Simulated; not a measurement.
SrTe:
```yaml
crystal:
  lattice:
    - [0.00000, 3.30349, 3.30349]
    - [3.30349, 0.00000, 3.30349]
    - [3.30349, 3.30349, 0.00000]
  atoms:
    - { symbol: Sr, position: [0.00000, 0.00000, 0.00000] }
    - { symbol: Te, position: [0.50000, 0.50000, 0.50000] }
```

Relaxed with PBEsol. Special points in fractions of this cell's reciprocal vectors: Γ (0.000, 0.000, 0.000); X (0.500, 0.000, 0.500); U (0.625, 0.250, 0.625); K (0.375, 0.375, 0.750); L (0.500, 0.500, 0.500); W (0.500, 0.250, 0.750).

Q: List the band energies nearest the valence-band maximum at these points for PBEsol with spin–orbit coupling (plane waves, PAW).

A: In eV from the valence-band maximum; about four levels below and three above (degenerate sets whole), none deeper than 8.9 eV; points with the same levels are listed once.

```
k                    below                          above
-  -----------------------  -----------------------------
Γ      0.00 0.00 0.00 0.00  2.54 2.54 2.92 2.92 2.92 2.92
X  -1.27 -1.27 -0.80 -0.80            1.28 1.28 3.61 3.61
U  -1.97 -1.97 -1.22 -1.22            2.42 2.42 4.68 4.68
L  -1.64 -1.64 -1.24 -1.24            3.50 3.50 4.87 4.87
W  -1.78 -1.78 -1.69 -1.69            3.54 3.54 3.65 3.65
```

Space group Fm-3m (rock salt). The cell was relaxed with PBEsol under the symmetry of its start.

Potentials: the later of the program's two PAW sets.
